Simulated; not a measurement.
IrW:
```cif
data_Ir2W2
_chemical_formula_sum 'Ir2 W2'
_space_group_name_H-M_alt 'Pmma'
_space_group_IT_number 51
_space_group_name_Hall '-P 2a 2a'
_cell_length_a 4.48023
_cell_length_b 2.78455
_cell_length_c 4.85670
_cell_angle_alpha 90.000
_cell_angle_beta 90.000
_cell_angle_gamma 90.000
loop_
_space_group_symop_operation_xyz
  'x, y, z'
  '-x, -y, -z'
  '-x+1/2, -y, z'
  'x+1/2, y, -z'
  'x+1/2, -y, -z'
  '-x+1/2, y, z'
  '-x, y, -z'
  'x, -y, z'
loop_
_atom_site_label
_atom_site_type_symbol
_atom_site_symmetry_multiplicity
_atom_site_Wyckoff_symbol
_atom_site_fract_x
_atom_site_fract_y
_atom_site_fract_z
_atom_site_occupancy
Ir1 Ir 2 f 0.25000 0.50000 0.67668 1
W1 W 2 e 0.25000 0.00000 0.17247 1
```

Relaxed with PBE in a plane-wave PAW code. Indices refer to the conventional cell of Pmma, a = 4.480 Å, b = 2.785 Å, c = 4.857 Å, α = β = γ = 90.00°.

Q: Simulate the powder diffraction pattern (Ag Kα, λ = 0.560885 Å; lines above 1 %) up to 2θ = 30°.

A: Simulated powder pattern, Ag Kα, λ = 0.560885 Å (kinematic, ideal powder, no thermal factors, no anomalous dispersion; the 30 strongest lines at most, above 1 %, up to 2θ = 30°):

```tsv
2θ (°)	d (Å)	I/Imax (%)	hkl
13.26	2.428	15	(002)
13.33	2.416	18	(011)
14.38	2.240	36	(200)
15.10	2.135	42	(102)
15.16	2.126	100	(111)
19.61	1.647	11	(202)
19.66	1.643	13	(211)
23.12	1.400	19	(013)
23.24	1.392	9.7	(020)
25.47	1.272	9.7	(302)
25.51	1.270	23	(311)
26.85	1.208	4.3	(022)
27.33	1.187	23	(213)
27.44	1.182	12	(220)
27.69	1.172	10	(104)
27.83	1.166	15	(122)
29.00	1.120	4.9	(400)
```

The workflow started from an entry of the Crystallography Open Database (COD). Whether it is the stable phase at ambient conditions was not checked. The cell was relaxed with PBE under the symmetry of its start; its stability against distortions is not shown here. The run is not spin-polarised. Axis ratios of metals converge slowly with the k-mesh, so a and c are less sure than the volume. Spin–orbit coupling is left out wherever it is not named.

Potentials: the later of the program's two PAW sets.
